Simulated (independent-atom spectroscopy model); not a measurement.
# BaZn: photoelectron survey

Material: BaZn, density 4.962 g/cm³ (from a DFT-relaxed cell). Peak areas are calculated for a homogeneous solid (computed cross sections, dipole angular factors, TPP-2M paths, tabulated binding energies of the elements, no chemical shifts). The TPP-2M gap parameter is set to 0, which shortens the paths if the solid is an insulator. At this photon energy non-dipole terms are ignored and TPP-2M is extrapolated. Listed are full shells bound by more than 14 eV, with kinetic energy above 150 eV and area above 1 % of the strongest (a doublet is listed only if both partners pass the cuts on binding and kinetic energy, and then whole if its stronger partner passes 1 %); Auger lines and the 2s levels of N, O and F are left out, and shallow levels are bands in real solids.

Conditions: photon energy 2984.3 eV, 90° between source and analyser.

```
binding energy (eV)  assignment  relative intensity
               14.8    Ba 5p3/2                 4.2
               17.0    Ba 5p1/2                 2.2
               30.3       Ba 5s                 2.6
               88.6    Zn 3p3/2                11.8
               89.9    Ba 4d5/2                19.6
               91.4    Zn 3p1/2                 6.3
               92.6    Ba 4d3/2                14.1
              139.8       Zn 3s                11.4
              178.6    Ba 4p3/2                27.9
              192.0    Ba 4p1/2                14.6
              253.5       Ba 4s                13.7
              780.5    Ba 3d5/2               100.0
              795.7    Ba 3d3/2                70.8
             1021.8    Zn 2p3/2                77.7
             1044.9    Zn 2p1/2                40.6
             1063.0    Ba 3p3/2                99.5
             1137.0    Ba 3p1/2                49.4
             1196.2       Zn 2s                50.8
             1293.0       Ba 3s                37.7
```
